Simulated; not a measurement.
A starting guess for SiB$_{2}$Mo$_{2}$:

```yaml
crystal:
  lattice:
    - [1.50340, -5.68370, 0.00000]
    - [1.50340, 5.68370, 0.00000]
    - [0.00000, 0.00000, 2.97800]
  atoms:
    - { symbol: Si, position: [0.00000, 0.00000, 0.00000] }
    - { symbol: Mo, position: [0.35307, 0.64693, 0.50000] }
    - { symbol: Mo, position: [0.64693, 0.35307, 0.50000] }
    - { symbol: B, position: [0.20579, 0.79421, 0.00000] }
    - { symbol: B, position: [0.79421, 0.20579, 0.00000] }
```

Question: What pressure and largest force component does plane-wave PAW PBEsol find here?

Answer: 18.9 GPa and 3.47 eV/Å.

Question: Cell and atoms are relaxed under the start's symmetry. What changes?

Answer: The volume grows by 3.2 % and the energy changes by -117 meV/atom; space group Cmmm. Structure at the end of this first relaxation, on a coarse k-mesh:
```yaml
crystal:
  lattice:
    - [1.52484, -5.53144, 0.00000]
    - [1.52484, 5.53144, 0.00000]
    - [0.00000, 0.00000, 3.11408]
  atoms:
    - { symbol: Si, position: [0.00000, 0.00000, 0.00000] }
    - { symbol: Mo, position: [0.36335, 0.63665, 0.50000] }
    - { symbol: Mo, position: [0.63665, 0.36335, 0.50000] }
    - { symbol: B, position: [0.20692, 0.79308, 0.00000] }
    - { symbol: B, position: [0.79308, 0.20692, 0.00000] }
```

The start of the workflow was typed in or built on a structure type; neither database checked (COD, Materials Project) lists it. Whether it is the stable phase at ambient conditions was not checked. Symmetry was held in the PBEsol relaxation; its stability against distortions is not shown here. No spin polarisation was allowed.

Potentials: the later of the program's two PAW sets.
